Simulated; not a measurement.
Data:

Relaxed CaTiO3 (cubic perovskite):

```
CELL_PARAMETERS angstrom
      7.68283     0.00000     0.00000
      3.84142     3.84142     0.00000
      0.00000     0.00000     3.84142
ATOMIC_POSITIONS crystal
  Ca 0.00000 0.00000 0.00000
  Ca 0.50000 0.00000 0.00000
  Ti 0.00000 0.50000 0.50000
  Ti 0.50000 0.50000 0.50000
  O  0.75000 0.50000 0.50000
  O  0.25000 0.50000 0.50000
  O  0.00000 0.50000 0.00000
  O  0.50000 0.50000 0.00000
  O  0.25000 0.00000 0.50000
  O  0.75000 0.00000 0.50000
```

The atoms are displaced by Q × the pattern below (from a DFPT mode at M = (0.5, 0.5, 0.0), largest move 1; Q in Å), at fixed cell. (q is in reciprocal vectors of the primitive cell; the cell shown is doubled to hold the pattern.)

```json
[
 {"atom": "O5", "x": "0.000", "y": "-1.000", "z": "0.000"},
 {"atom": "O6", "x": "0.000", "y": "1.000", "z": "0.000"},
 {"atom": "O9", "x": "1.000", "y": "0.000", "z": "0.000"},
 {"atom": "O10", "x": "-1.000", "y": "0.000", "z": "0.000"}
]
```

Atoms not listed stay in place.

Calculation: PBEsol (plane waves to 420 eV, PAW, scalar-relativistic). k mesh 9×9×9 (Γ-centred), Fermi-Dirac smearing 0.05 eV. Energies are smeared free energies. CaTiO3 is run without spin polarisation. CaTiO3 was relaxed with its symmetry unable to fall. The PAW data are the program's earlier set. This is a high-temperature form of CaTiO3. ΔE is measured from the undisplaced structure.

The scan covers Q from -0.660 to 0.660 Å in 13 points.

Question: Which space group does the distorted structure have?

Answer: P4/mbm (No. 127), lowered from Pm-3m.

Question: Is this a single well or a double well?

Answer: A double well: the undisplaced structure is a maximum between two minima.

Question: What is the energy change at Q = 0.660 Å?

Answer: 305 meV/cell.

Question: By a smooth curve, how deep is the well, measured from the undisplaced structure?

Answer: 379 meV/cell, cell held fixed.

Question: By a smooth curve through the points, how far does the most displaced atom move to reach the deepest minimum?

Answer: 0.42 Å from zero.

(A displaced cell: forces are minus the slopes of the energy, force constants its curvatures, and phonons follow from these.)
